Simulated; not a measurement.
A scan (energy against volume; even scaling of the relaxed cell, symmetry kept) gave these values. Computed with PBEsol (plane waves to 420 eV, PAW, scalar-relativistic).

| Quantity | Result |
|---|---|
| Bulk modulus B₀ (third-order Birch-Murnaghan fit) | 120 GPa |
| Pressure derivative B₀′ (fit) | 5.1 |
| Equilibrium volume of the fit | 22.50 Å³/atom |

Question: Of these crystals, all scanned alike, which one is it?
A) Sn (hypothetical open framework with four neighbours per atom, space group Im-3m)
B) PtSb₂ (space group Pa-3)
C) GaAs (space group Pa-3)
D) LaTiO₃ (cubic perovskite)

Answer: B, PtSb₂ (space group Pa-3). The others have, for the bulk modulus: LaTiO3 200 GPa, GaAs 67.0 GPa, Sn 31.7 GPa

All were relaxed with their symmetry unable to fall. At this level the bands of GaAs touch or barely overlap. At this level the bands of PtSb2 touch or barely overlap; measurements give the solid a gap. LaTiO3 is run without spin polarisation and with no Hubbard U. PtSb2 is run without spin polarisation. The Sn here is a made-up sodalite-type framework, not the body-centred cubic high-pressure phase, which has the same space group; the measured ambient cells at hand have space group No. 141 or 227. Spin-orbit coupling is left out. This is one of several known forms of LaTiO3; the measured ambient cells at hand have space group No. 62. This structure of GaAs comes from the Materials Project and wasn't matched to a measured cell, so whether it has been observed is unchecked; the measured ambient cells at hand have space group No. 216.

(Under strain, the slope of the energy per volume gives the stress and its curvature an elastic modulus.)
